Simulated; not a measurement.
K2Sn2O3 in space group I2_13 (No. 199; K on 8a, Sn on 8a, O on 12b) at seven volumes, PBEsol (plane waves, PAW), shape and atoms relaxed at each. One row is withheld.

| V (Å³/atom) | P (GPa) |
|---|---|
| 18.661 | 3.01 |
| 19.276 | 1.82 |
| 19.891 | ? |
| 20.506 | 0.00 |
| 21.121 | -0.69 |
| 21.737 | -1.27 |
| 22.352 | -1.70 |

Question: Fit the shown pressures and predict the withheld one.

Answer: Third-order Birch–Murnaghan: P = (3/2)B₀(x^(7/2) − x^(5/2))[1 + (3/4)(B′ − 4)(x − 1)] with x = (V₀/V)^(2/3). Least squares on the six rows gives V₀ = 20.501 Å³/atom, B₀ = 24.96 GPa, B′ = 5.33. At V = 19.891, x = 1.0203 and P = 0.82 GPa. The run itself gave 0.83 GPa.

The first step of the workflow began from a Materials Project structure, measured or hypothetical; the Crystallography Open Database copy checked does not list it. COD files the formula under space group No. 166. Its standing as an ambient phase is unchecked. Symmetry was held in the PBEsol relaxation; whether a distortion lowers the energy is not shown. Spin–orbit coupling is left out wherever it is not named.

Potentials: the earlier of the program's two PAW sets. The files were generated under PBE; for other functionals the program regenerates the frozen cores, and for LDA and PBEsol the local potential too.
